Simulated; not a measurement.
# Data sheet: WO (DFT)

WO:
```yaml
crystal:
  lattice:
    - [4.14159, 0.00000, 0.00000]
    - [0.00000, 4.14159, 0.00000]
    - [0.00000, 0.00000, 4.14159]
  atoms:
    - { symbol: W, position: [0.00000, 0.50000, 0.50000] }
    - { symbol: W, position: [0.50000, 0.00000, 0.50000] }
    - { symbol: W, position: [0.50000, 0.50000, 0.00000] }
    - { symbol: O, position: [0.50000, 0.00000, 0.00000] }
    - { symbol: O, position: [0.00000, 0.50000, 0.00000] }
    - { symbol: O, position: [0.00000, 0.00000, 0.50000] }
```

Space group Pm-3m (No. 221); conventional cell a = 4.142 Å, b = 4.142 Å, c = 4.142 Å, α = 90.00°, β = 90.00°, γ = 90.00°.

Method: PBE in a plane-wave PAW code. Geometry: relaxed at this level of theory. Other levels are named where they apply.

Cell and energy:

Volume per atom: 11.84 Å³
Density: 14.01 g/cm³
Formation energy from the elements (no fitted shifts): -0.99 eV/atom

Electronic structure:

* **Electronic character**: metallic (no gap)
* **Density of states at the Fermi level**: 1.1 states/eV per atom (mean over ±0.08 eV)
* **Gap with spin–orbit coupling**: none (metallic)

Magnetism:

Magnetic order: non-magnetic (starting moments vanished)

Mechanics:

Bulk modulus (Birch–Murnaghan fit): 301 GPa
Pressure derivative B′: 4.6

The start of the workflow was typed in or built on a structure type; neither database checked (COD, Materials Project) lists it. Its standing as an ambient phase is unchecked. The cell was relaxed with PBE under the symmetry of its start; whether a distortion lowers the energy is not shown. The workflow began spin-polarised and lost its moments. No Hubbard U is applied. The references are the lowest solids computed at this level, not always the standard phases (solids in place of the gases). Scalar-relativistic: spin–orbit coupling is off unless named, which matters more the heavier the elements.

Potentials: the earlier of the program's two PAW sets.
